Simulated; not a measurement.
Question: Each is relaxed and computed with DFT-r²SCAN with PAW potentials. Which is the only metal?
A) FeGe, C2/m (Pearson symbol mS16)
B) BaAlGeH, P3m1 (Ba on 1b, Al on 1a, Ge on 1c, H on 1a)
C) RhI3, C2/m (Rh on 4g, I on 8j, I on 4i)
D) SiGe, Pmma (Si on 2e, Si on 2f, Ge on 2e, Ge on 2f)

Answer: A, FeGe, C2/m (Pearson symbol mS16). FeGe: metal; BaAlGeH: gap 1.02 eV (indirect); SiGe: gap 0.55 eV (indirect); RhI3: gap 1.23 eV (indirect). Spin orders computed, not proven ground states: FeGe, C2/m (Pearson symbol mS16) ferromagnetic. Typed or built starts, not in the databases checked: SiGe, Pmma (Si on 2e, Si on 2f, Ge on 2e, Ge on 2f). Standing as an ambient phase not checked: FeGe, C2/m (Pearson symbol mS16); BaAlGeH, P3m1 (Ba on 1b, Al on 1a, Ge on 1c, H on 1a); RhI3, C2/m (Rh on 4g, I on 8j, I on 4i). Weakly bound layers, chains or molecules computed without a dispersion correction, so cells and soft constants are ill determined: RhI3, C2/m (Rh on 4g, I on 8j, I on 4i). All cells were relaxed under the symmetry of their starts (and spin orders); stability against distortions was not tested throughout. Rows with no word on spin ran without spin polarisation. Scalar-relativistic: spin–orbit coupling is off unless named, which matters more the heavier the elements.

Potentials: the later of the program's two PAW sets.
